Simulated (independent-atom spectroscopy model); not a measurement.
Calculated: angle-resolved photoelectron peak ratio of a uniform film on a substrate, with effective attenuation lengths from TPP-2M inelastic mean free paths (nominal band gaps) corrected for elastic scattering by the single-scattering albedo, Dirac-Hartree-Slater cross sections, magic-angle geometry in the dipole approximation. Angles are from the surface normal. Film Si (2.1 g/cm³) on MgO (3.58 g/cm³), photon energy 1486.7 eV, peaks Si 2s (film) and Mg 1s (substrate).

Attenuation lengths: 2.84 nm for the film peak in the film, 0.576 nm for the substrate peak in the film and 0.545 nm in the substrate.

Q: The model is R = R∞·[1 − exp(−d/(L_f cos θ))]/exp(−d/(L_s cos θ)), with L_f and L_s the lengths of the film and substrate peaks in the film, and R∞ = 0.3659 the ratio of the two bulk signals. How thick is the film?

```csv
emission angle (°),film/substrate ratio
0,0.585
10,0.609
20,0.688
30,0.858
40,1.22
45,1.57
50,2.14
55,3.21
```

A: d = 0.98 nm. At normal emission 1 − exp(−d/L_f) = 0.292 and exp(−d/L_s) = 0.183, which gives R ≈ 0.585.
